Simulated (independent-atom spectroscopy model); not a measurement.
**X-ray reflectivity of C / GaN**

Simulated: specular X-ray reflectivity by Parratt recursion with Névot-Croce roughness and Henke factors; no beam divergence or background; θ is the grazing angle of incidence, not 2θ. Photon energy 8047.8 eV; layers from the top.

```
layer  density (g/cm³)  thickness (nm)  roughness of its top (nm)
    C             1.95            6.69                       0.62
  GaN             6.15       substrate                       0.94
```

| θ (°) | log₁₀ R |
| --- | --- |
| 0.1 | 0.00 |
| 0.15 | 0.00 |
| 0.2 | -0.01 |
| 0.25 | -0.01 |
| 0.3 | -0.04 |
| 0.35 | -0.75 |
| 0.4 | -1.66 |
| 0.45 | -2.03 |
| 0.5 | -2.15 |
| 0.55 | -2.22 |
| 0.6 | -2.32 |
| 0.65 | -2.46 |
| 0.7 | -2.63 |
| 0.75 | -2.84 |
| 0.8 | -3.10 |
| 0.85 | -3.42 |
| 0.9 | -3.83 |
| 0.95 | -4.43 |
| 1 | -5.50 |
| 1.05 | -5.22 |
| 1.1 | -4.68 |
| 1.15 | -4.47 |
| 1.2 | -4.39 |
| 1.25 | -4.41 |
| 1.3 | -4.48 |
| 1.35 | -4.60 |
| 1.4 | -4.78 |
| 1.45 | -5.00 |
| 1.5 | -5.28 |
| 1.55 | -5.62 |
| 1.6 | -6.01 |
| 1.65 | -6.31 |
| 1.7 | -6.31 |
| 1.75 | -6.19 |
| 1.8 | -6.11 |
| 1.85 | -6.09 |
| 1.9 | -6.13 |
| 1.95 | -6.21 |
| 2 | -6.33 |
| 2.05 | -6.47 |
| 2.1 | -6.65 |
| 2.15 | -6.83 |
| 2.2 | -7.02 |
| 2.25 | -7.19 |
| 2.3 | -7.32 |
| 2.35 | -7.42 |
| 2.4 | -7.50 |
| 2.45 | -7.58 |
| 2.5 | -7.66 |
| 2.55 | -7.75 |

The reflectivity stays below one half from 0.35° on. Away from its ends the grid shows 2 minima deeper than 0.02 in log₁₀ R, and log₁₀ R is -7.8 at 2.55°.
